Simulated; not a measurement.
# Is this GaB₃As₄ stable against decomposition?

The calculation used an electronic-structure code, DFT PBE, scalar-relativistic, plane waves, PAW. Settings: cutoff 420 eV, Γ-centred meshes spaced at most about 0.3 Å⁻¹ (2π included), Gaussian smearing. No spin polarisation.

Formation energies are uncorrected and refer to the elements' standard structures at the same level.

All energies are static (0 K, no zero-point motion). The reference form of As is held partly by dispersion forces, which this level lacks.

The competitors are the elements and 4 reference phases of this chemical system (from databases or known types: B6As, BAs, Ga3As, GaAs), relaxed at the same level; other known phases may be missing.

The candidate was reached from: Ga and B ordered on zinc blende sites.

```cif
data_structure
_symmetry_space_group_name_H-M 'P 1'
_symmetry_Int_Tables_number 1
_cell_length_a 5.0559
_cell_length_b 5.0559
_cell_length_c 5.0559
_cell_angle_alpha 90.000
_cell_angle_beta 90.000
_cell_angle_gamma 90.000
_cell_volume 129.24
loop_
_atom_site_label
_atom_site_type_symbol
_atom_site_fract_x
_atom_site_fract_y
_atom_site_fract_z
_atom_site_occupancy
Ga1 Ga 0.50000 0.50000 0.50000 1
B1 B 0.50000 0.00000 0.00000 1
B2 B 0.00000 0.00000 0.50000 1
B3 B 0.00000 0.50000 0.00000 1
As1 As 0.76643 0.23357 0.76643 1
As2 As 0.76643 0.76643 0.23357 1
As3 As 0.23357 0.23357 0.23357 1
As4 As 0.23357 0.76643 0.76643 1
```

The lowest competing mixture at this composition:

```csv
phase,space group,source,share of atoms,ΔE_f (eV/atom)
As,-,element,0.3125,-0.0005
B6As,R-3m (No. 166),Materials Project,0.4375,-0.174
GaAs,F-43m (No. 216),COD,0.2500,-0.352
```

The lowest database cell of As (-0.0005) lies slightly below the reference, hence the non-zero entry.

Question: What are the hull's energy here, the candidate's formation energy and its margin?

Answer: The hull lies at -0.164 eV/atom, the weighted sum of the last column. The candidate has 0.074 eV/atom, which is 0.24 eV/atom above it. The candidate matches no cell in the subsets of the Crystallography Open Database and the Materials Project at hand. A phase this far over the hull is unlikely to be made.
